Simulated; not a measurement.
According to DFT-r²SCAN with PAW potentials, Te2Rh in the trigonal phase (P-3m1; Te on 2d, Rh on 1a) relaxes to a = 3.936 Å, c = 5.547 Å. Te has 3 nearest neighbours from 2.65 Å (trigonal pyramidal); Rh has 6 nearest neighbours from 2.65 Å (octahedral). Against the elements it lies at -0.43 eV/atom, with no fitted shifts.

Electronic character: metallic (no gap).

The workflow started from a Materials Project entry (that database holds measured and hypothetical structures alike); the Crystallography Open Database files this formula in space group No. 164, but the cells were not matched. Whether it is the stable phase at ambient conditions was not checked. The cell was relaxed with r²SCAN under the symmetry of its start; whether a distortion lowers the energy is not shown. No spin polarisation was allowed. A crystal of weakly bound layers computed without a dispersion correction: the cell and the soft elastic constants depend strongly on that. With an odd number of electrons in the cell and no spin polarisation, the count alone makes it a metal. The references are the lowest solids computed at this level, not always the standard phases. Scalar-relativistic: spin–orbit coupling is off unless named, which matters more the heavier the elements.

Potentials: the later of the program's two PAW sets.
